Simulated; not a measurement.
## Ni2H: checking an input

System: Ni2H, the coordinates of a database entry, unrelaxed (space group P3m1); the cell holds 3 atoms. Forces or pressure are large there, so the entry is far from the computed equilibrium and may be faulty or of a sample under other conditions. Source: COD entry 1530159, which need not be the ambient phase.

Level of theory: DFT, r2SCAN, PAW, plane waves, scalar-relativistic.

```yaml
crystal:
  lattice:
    - [2.66000105, 0.0, 0.0]
    - [-1.33000053, 2.30362848, 0.0]
    - [0.0, 0.0, 4.33]
  atoms:
    - { symbol: Ni, position: [0.66666667, 0.33333333, 0.803], spin: 2.0 }
    - { symbol: Ni, position: [0.33333333, 0.66666667, 0.254], spin: 2.0 }
    - { symbol: H, position: [0.0, 0.0, 0.027] }
magnetization:
  spin_polarized: true
hamiltonian:
  xc: r2scan
  pseudopotentials: { kind: paw }
basis:
  ecutwfc: 500
kpoints:
  mp_grid: { grid: [11, 11, 6] }
scf:
  occupations: { method: gaussian, width: 0.05 }
  lower_state_search: "off"
  algorithm: density_mixing
  max_iter: 50
  mixing: { algorithm: broyden, ndim: 8, beta: 1.5 }
output:
  forces: true
  stress: true
```

r2SCAN tends to overstate moments and magnetic energies in itinerant metals. A small moment in a metal is sensitive to the mesh and the smearing. Only one magnetic start was run, with no search, so the state need not be the lowest.

Command:
```sh
dft run input.yaml --threads 2 --pin off --max-ram 5120MiB --backend cpu --events-out ev --progress --plain --runs-dir out
```

Machine: 2 threads of AMD EPYC 9R45 96-Core Processor (Zen 5), on a shared host.

Problem. Does the program run this input?

Solution. No, it refuses it: invalid value for `scf.mixing.beta`: must be finite and in (0, 1]; got 1.5

Problem. What has to change?

Solution. The setting at fault is “Broyden, β 1.5, history 8”: with the default settings (Broyden mixing, preconditioner none) the same cell converges in 23 iterations, ferromagnetic, site moments Ni1 0.54, Ni2 0.56 μB, total 1.05 μB per cell, no gap on the k-mesh. Changes that cure it: β lowered to 0.375 (22 iterations).
